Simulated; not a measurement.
RbBr (CsCl type, Pm-3m) at seven volumes, the unnamed program at the r²SCAN level (PAW), scaled uniformly. One row is withheld.

| V (Å³/atom) | P (GPa) | gap on the k-mesh (eV) |
|---|---|---|
| 32.005 | ? | ? |
| 33.061 | 1.24 | 5.10 |
| 34.116 | 0.57 | 4.97 |
| 35.171 | 0.00 | 4.85 |
| 36.226 | -0.47 | 4.74 |
| 37.281 | -0.87 | 4.63 |
| 38.336 | -1.19 | 4.54 |

### Question
Fit the shown pressures and predict the withheld one.

### Answer
Third-order Birch–Murnaghan: P = (3/2)B₀(x^(7/2) − x^(5/2))[1 + (3/4)(B′ − 4)(x − 1)] with x = (V₀/V)^(2/3). Least squares on the six rows gives V₀ = 35.173 Å³/atom, B₀ = 17.18 GPa, B′ = 5.00. At V = 32.005, x = 1.0649 and P = 2.05 GPa. The run itself gave 2.06 GPa.

### Question
Do the same for the gap.

### Answer
A parabola in y = ln(V/V₀) gives E_g = 4.85 + (-3.9)y + (3)y² eV; at y = -0.0944 that is 5.24 eV. The run gave 5.24 eV.

The workflow started from a Materials Project entry (that database holds measured and hypothetical structures alike); the Crystallography Open Database copy checked does not list it. COD files the formula under space group No. 225. Whether it is the stable phase at ambient conditions was not checked. The cell was relaxed with r²SCAN under the symmetry of its start; its stability against distortions is not shown here. Scalar-relativistic: spin–orbit coupling is off unless named, which matters more the heavier the elements.

Potentials: the later of the program's two PAW sets.
